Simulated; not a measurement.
Input and command of a calculation (plane waves; scalar-relativistic PAW potentials unless the input names others):

```yaml
crystal:
  lattice:
    - [6.0097303921, 0.0, 0.0]
    - [-3.004865196, 5.2045791895, 0.0]
    - [0.0, 0.0, 3.8788586695]
  atoms:
    - { symbol: S, position: [0.0, 0.0, 0.0] }
    - { symbol: S, position: [0.3333333333, 0.6666666667, 0.5] }
    - { symbol: S, position: [0.6666666667, 0.3333333333, 0.5] }
    - { symbol: Au, position: [0.5, 0.0, 0.0] }
    - { symbol: Au, position: [0.5, 0.5, 0.0] }
    - { symbol: Au, position: [0.0, 0.5, 0.0] }
basis:
  ecutwfc: 420
kpoints:
  mp_grid: { grid: [6, 6, 10] }
hamiltonian:
  xc: pbe
scf:
  occupations: { method: fermi_dirac, width: 0.3 }
  n_extra_bands: 0
  max_iter: 75
output:
  forces: true
  eigenvalues: true
  stress: true
```

```bash
dft run input.yaml --threads 1 --pin off --max-ram 2560MiB --backend cpu --events-out ev --progress --plain --runs-dir out
```

Task: What will the program do with this input?

Result: The program refuses it, because of too few bands (scf.n_extra_bands: not typed → 0). Also changed, but not at fault: scf.occupations: {"method": "gaussian", "width": 0.1} → {"method": "fermi_dirac", "width": 0.3}. With the sound run's settings it is accepted.

Abridged log:
```
Error: inconsistent input (scf.n_extra_bands, scf.occupations.method): n_bands = 38 leaves no empty band above the 38 bands per channel that the deck's 75 electrons occupy, and the occupations search for the Fermi level (a smearing at a finite width, or tetrahedra): a level found among occupied bands alone can fill a metal as an insulator; raise scf.n_extra_bands until at least 39 bands are solved (omitted, it auto-derives to 49) (see scf.n_extra_bands in the input reference)
```